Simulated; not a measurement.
A decomposition energy, worked out: Al3Cu

The calculation used DFT PBE, scalar-relativistic, plane waves, PAW. Settings: cutoff 420 eV, Γ-centred meshes spaced at most about 0.3 Å⁻¹, and about 0.25 Å⁻¹ or finer for metals (2π included), Gaussian smearing. No spin polarisation.

Energies over the elements count from the elements' standard structures at the same level, with no fitted energy shifts.

Temperature and zero-point effects are left out.

A trial structure of Al3Cu (reached from: random cell; relaxed: space group Im-3m (No. 229), a = 5.277 Å) has a formation energy of 0.366 eV/atom. At its composition the lowest mixture among the elements and 6 reference phases computed alike (others may be missing) consists of these:

| phase | source | ΔE_f (eV/atom) |
| --- | --- | --- |
| Al (solid) | element | 0.000 |
| Al2Cu (Fm-3m) | Materials Project | -0.185 |

Task: Write the balanced decomposition and find its energy per atom, per formula unit and per mole of formula units.

Result: Balancing Al and Cu gives Al3Cu → Al + Al2Cu. The left side holds 4 atoms, and the products take 1/4 (Al) and 3/4 (Al2Cu) of them. The mixture therefore lies at 1/4 × (0.000) + 3/4 × (-0.185) = -0.139 eV/atom. The reaction energy is -0.139 − (0.366) = -0.505 eV/atom. Times 4 atoms that is -2.020 eV per Al3Cu, and times 96.485 it is -195 kJ per mole of Al3Cu. Decomposition is downhill, so the trial structure is unstable against this mixture.
